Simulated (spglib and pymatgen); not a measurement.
An unreduced description of a crystal follows.

```yaml
crystal:
  lattice:
    - [-0.89228, 0.92457, 12.23082]
    - [-3.28857, -2.85419, 1.78730]
    - [4.64067, 0.64296, 9.56545]
  atoms:
    - { symbol: In, position: [0.84653, 0.29278, 0.77401] }
    - { symbol: In, position: [0.34653, 0.29278, 0.01269] }
    - { symbol: In, position: [0.34653, 0.04128, 0.77401] }
    - { symbol: In, position: [0.84653, 0.04128, 0.01269] }
    - { symbol: S, position: [0.84653, 0.12832, 0.54833] }
    - { symbol: S, position: [0.34653, 0.12832, 0.23837] }
    - { symbol: S, position: [0.84653, 0.20574, 0.23837] }
    - { symbol: S, position: [0.34653, 0.20574, 0.54833] }
```

Problem. What is the symmetry of this crystal? Give space group, standard cell and sites.

Solution. Orthorhombic, point group mmm, Pearson symbol oP8; the primitive cell holds 8 atoms. Sites, in one of the equivalent choices of origin:

Space group Pnnm (No. 58); a = 4.707 Å, b = 10.651 Å, c = 3.955 Å, α = β = γ = 90.00°

| atom | site | symmetry | x | y | z |
|---|---|---|---|---|---|
| In | 4g | ..m | 0.1257 | 0.1193 | 0.0000 |
| S | 4g | ..m | 0.0387 | 0.6550 | 0.0000 |

Coordinates from mp-19795 of the Materials Project (computed, not measured). (spglib and pymatgen; tolerance 0.01 Å.)
